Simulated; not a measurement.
γ-Si$_{3}$N$_{4}$ (spinel, space group Fd-3m)

```yaml
crystal:
  lattice:
    - [0.00000, 3.89465, 3.89465]
    - [3.89465, 0.00000, 3.89465]
    - [3.89465, 3.89465, 0.00000]
  atoms:
    - { symbol: Si, position: [0.62500, 0.62500, 0.62500] }
    - { symbol: Si, position: [0.12500, 0.62500, 0.62500] }
    - { symbol: Si, position: [0.62500, 0.12500, 0.62500] }
    - { symbol: Si, position: [0.62500, 0.62500, 0.12500] }
    - { symbol: Si, position: [0.25000, 0.25000, 0.25000] }
    - { symbol: Si, position: [0.00000, 0.00000, 0.00000] }
    - { symbol: N, position: [0.86754, 0.86754, 0.86754] }
    - { symbol: N, position: [0.39738, 0.86754, 0.86754] }
    - { symbol: N, position: [0.86754, 0.39738, 0.86754] }
    - { symbol: N, position: [0.86754, 0.86754, 0.39738] }
    - { symbol: N, position: [0.38246, 0.38246, 0.38246] }
    - { symbol: N, position: [0.85262, 0.38246, 0.38246] }
    - { symbol: N, position: [0.38246, 0.85262, 0.38246] }
    - { symbol: N, position: [0.38246, 0.38246, 0.85262] }
```

The slice is a {100} plane (indices of the conventional cell) through the point (0.625, 0.625, 0.625) (fractional), spanned by u = [100] and v = [0 1 -1] in vectors of this cell: u (5.51 Å) and v (5.51 Å, at 90° to u). It covers one period; positions are fractions (u, v).

All values below come from PBE (plane waves to 420 eV, PAW, scalar-relativistic). k mesh 6×6×6. These are valence fields of a PAW run, semicore shells included where kept as valence: close to a nucleus they are smooth pseudo fields. This is the spinel phase of Si3N4, which forms under high pressure; the measured ambient cells at hand have space group No. 159 or 176. Si3N4 was relaxed with its symmetry unable to fall.

Three fields on this plane, each scaled to ten steps between its own extremes (0 low, 9 high; the total valence density on a logarithmic scale, the potential cut 8 eV below its top; x marks points blanked near nuclei; v = 0 in the bottom row):

Map A
```
|xxx31013xxxxx31013xx|
|xxx2xxx2xxxxx2xxx2xx|
|221xxxxx12221xxxxx12|
|000xxxxx00000xxxxx00|
|000xxxxx00000xxxxx00|
|000xxxxx00000xxxxx00|
|2222xxx2222222xxx222|
|55532123555553212355|
|88864246888886424688|
|99985458999998545899|
|88864246888886424688|
|55532123555553212355|
|2222xxx2222222xxx222|
|000xxxxx00000xxxxx00|
|000xxxxx00000xxxxx00|
|000xxxxx00000xxxxx00|
|221xxxxx12221xxxxx12|
|xxx2xxx2xxxxx2xxx2xx|
|xxx31013xxxxx31013xx|
|xxx31113xxxxx31113xx|
```

Map B
```
|xxx01410xxxxx01410xx|
|xxx0xxx0xxxxx0xxx0xx|
|000xxxxx00000xxxxx00|
|232xxxxx23232xxxxx23|
|884xxxxx48884xxxxx48|
|997xxxxx79997xxxxx79|
|9974xxx4899984xxx479|
|98742024789874202478|
|87520002578752000257|
|77510001577751000157|
|87520002578752000257|
|98742024789874202478|
|9974xxx4899984xxx479|
|997xxxxx79997xxxxx79|
|884xxxxx48884xxxxx48|
|232xxxxx23232xxxxx23|
|000xxxxx00000xxxxx00|
|xxx0xxx0xxxxx0xxx0xx|
|xxx01410xxxxx01410xx|
|xxx00400xxxxx00400xx|
```

Map C
```
|xxx87778xxxxx87778xx|
|xxx9xxx9xxxxx9xxx9xx|
|679xxxxx97679xxxxx97|
|579xxxxx97579xxxxx97|
|469xxxxx96469xxxxx96|
|348xxxxx84348xxxxx84|
|1369xxx9631369xxx963|
|02478987420247898742|
|01356765310135676531|
|00245654200024565420|
|01356765310135676531|
|02478987420247898742|
|1369xxx9631369xxx963|
|348xxxxx84348xxxxx84|
|469xxxxx96469xxxxx96|
|579xxxxx97579xxxxx97|
|679xxxxx97679xxxxx97|
|xxx9xxx9xxxxx9xxx9xx|
|xxx87778xxxxx87778xx|
|xxx76667xxxxx76667xx|
```

Question: Assign the maps to these fields: density of the lowest conduction band (whole band as if filled, smooth part); valence electron density; electrostatic potential energy of an electron, from the cell's mean.

Answer: A is the density of the lowest conduction band (whole band as if filled, smooth part); B is the electrostatic potential energy of an electron, from the cell's mean; C is the valence electron density.
